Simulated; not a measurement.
An input:

Input:
```yaml
crystal:
  lattice:
    - [0.0, 4.892693139, 4.892693139]
    - [4.892693139, 0.0, 4.892693139]
    - [4.892693139, 4.892693139, 0.0]
  atoms:
    - { symbol: Cs, position: [0.0, 0.0, 0.0] }
    - { symbol: Cs, position: [0.25, 0.25, 0.25] }
    - { symbol: Bi, position: [0.125, 0.625, 0.625] }
    - { symbol: Bi, position: [0.625, 0.625, 0.125] }
    - { symbol: Bi, position: [0.625, 0.125, 0.625] }
    - { symbol: Bi, position: [0.625, 0.625, 0.625] }
kpoints:
  mp_grid: { grid: [7, 7, 7] }
  band_path:
    path:
      - [[0.0, 0.0, 0.0], [0.5, 0.0, 0.5], [0.625, 0.25, 0.625]]  # Γ-X-U
      - [[0.375, 0.375, 0.75], [0.0, 0.0, 0.0], [0.5, 0.5, 0.5], [0.5, 0.25, 0.75], [0.5, 0.0, 0.5]]  # K-Γ-L-W-X
    npoints: 18
hamiltonian:
  xc: r2scan
  pseudopotentials: { kind: paw }
scf:
  n_extra_bands: 12
  convergence: { dr2_threshold: 0.0000000001 }
  occupations: { method: gaussian, width: 0.1 }
checkpoint: { write: metal.run }
output:
  forces: true
  stress: true
  eigenvalues: true
  cutoff_correction: 700 eV
  dos:
    e_range: [-15.0, 12.0]
    de: 0.05
    nscf_kmesh: { grid: [11, 11, 11] }
    projected: { site_lists: { cell: [Bi, Cs] } }
```

**Question.** How many symmetry operations and irreducible k-points will the run report?

**Answer.** 48 operations, 20 of 343 k-points.

**Question.** With a cutoff of 500 eV, how many plane waves at Γ?

**Answer.** 5961.

It took around 2.1 core-minutes (rough) on shared server cores.

Space group Fd-3m (cubic Laves (MgCu2 type)). The first step of the workflow began from a Materials Project structure, measured or hypothetical; the Crystallography Open Database copy checked does not list it. Its standing as an ambient phase is unchecked. Symmetry was held in the r²SCAN relaxation; its stability against distortions is not shown here. Scalar-relativistic: spin–orbit coupling is off unless named, which matters more the heavier the elements.

Potentials: the later of the program's two PAW sets.

The program is a plane-wave DFT code.
